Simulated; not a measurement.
In DFT-LDA with PAW potentials, BaTiO3 in the trigonal phase (R3m; Ba on 3a, Ti on 3a, O on 9b) relaxes to a = 5.576 Å, c = 6.841 Å. Ba has 12 nearest neighbours from 2.74 Å (cuboctahedral); Ti has 6 nearest neighbours from 1.89 Å (octahedral). Its formation energy from the elements is -3.33 eV/atom, with no fitted shifts.

It is gapped at this level: 2.15 eV (indirect). The valence maximum lies at T and the conduction minimum at Γ. The hole mass is 1.2, 1.2, 2.2 mₑ (principal values).

An equation-of-state fit gives a bulk modulus of 150 GPa. The relaxed-ion elastic constants in GPa are C11 = 300, C12 = 95.4, C13 = 59.5, C14 = -42.8, C33 = 292, C44 = 54.0. The elastic constants imply a Debye temperature near 482 K. Perturbation theory gives ε∞ = 6.35 (xx = yy), 6.04 (zz). Letting the ions move raises it to ε0 = 107 (xx = yy), 53.1 (zz). Born charges are Ba +2.80, Ti +6.64, O -3.15 e. The phonon dispersion is stable (no imaginary branch). Without the LO–TO term the highest mode at Γ lies at 511 cm⁻¹.

This is a known low-temperature phase of the composition, computed here at zero pressure and temperature. The cell was relaxed with LDA under the symmetry of its start. No spin polarisation was allowed. The references are the lowest solids computed at this level, not always the standard phases (solids in place of the gases). Scalar-relativistic: spin–orbit coupling is off unless named, which matters more the heavier the elements.

Potentials: the later of the program's two PAW sets.
